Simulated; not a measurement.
HgTe (zinc blende), relaxed and computed with several functionals (plane waves, PAW). Much of their spread follows the volume that each gives.

| functional | V (Å³/atom) | K_Hill (GPa) |
|---|---|---|
| LDA | 33.30 | 47.4 |
| PBE | 36.77 | ? |
| r²SCAN | 35.50 | 40.1 |
| PBEsol | 34.48 | 42.1 |

Fit a straight line to ln K against ln V and predict the withheld value.

Least squares on the 3 shown rows: ln K = -2.64 × ln V + (13.105), with a scatter of 1 %. For PBE this gives 36.2. The run itself gave 34.2, further off than the scatter of the fitted rows. But PBE's volume lies beyond theirs, so this is an extrapolation from three points, and such a miss doesn't show that PBE is a special case.

All cells were relaxed under the symmetry of their starts (and spin orders); stability against distortions was not tested throughout. Spin–orbit coupling is left out wherever it is not named.

Potentials: the later of the program's two PAW sets.

The program is a plane-wave DFT code.
